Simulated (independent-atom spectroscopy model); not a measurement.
# X-ray reflectivity of SnO₂ / Al₂O₃

Model calculation of the specular X-ray reflectivity by Parratt recursion with Névot-Croce roughness and Henke factors; no beam divergence or background; θ is the grazing angle of incidence, not 2θ. Photon energy 6930.3 eV; layers from the top.

```tsv
layer	density (g/cm³)	thickness (nm)	roughness of its top (nm)
SnO₂	6.58	49.8	0.99
Al₂O₃	3.95	substrate	0.17
```

```csv
θ (°),log₁₀ R
0.07,-0.02
0.09,-0.02
0.11,-0.03
0.13,-0.03
0.15,-0.04
0.17,-0.05
0.19,-0.05
0.21,-0.06
0.23,-0.07
0.25,-0.08
0.27,-0.09
0.29,-0.10
0.31,-0.12
0.33,-0.14
0.35,-0.17
0.37,-0.21
0.39,-0.30
0.41,-0.48
0.43,-0.68
0.45,-0.92
0.47,-1.03
0.49,-1.18
0.51,-1.41
0.53,-1.42
0.55,-1.49
0.57,-1.75
0.59,-1.83
0.61,-1.76
0.63,-1.88
0.65,-2.17
0.67,-2.19
0.69,-2.07
0.71,-2.17
0.73,-2.49
0.75,-2.58
0.77,-2.39
0.79,-2.41
0.81,-2.68
0.83,-2.98
0.85,-2.78
```

The reflectivity stays below one half from 0.39° on. Away from its ends the grid shows 4 minima deeper than 0.02 in log₁₀ R, and log₁₀ R is -2.8 at 0.85°.
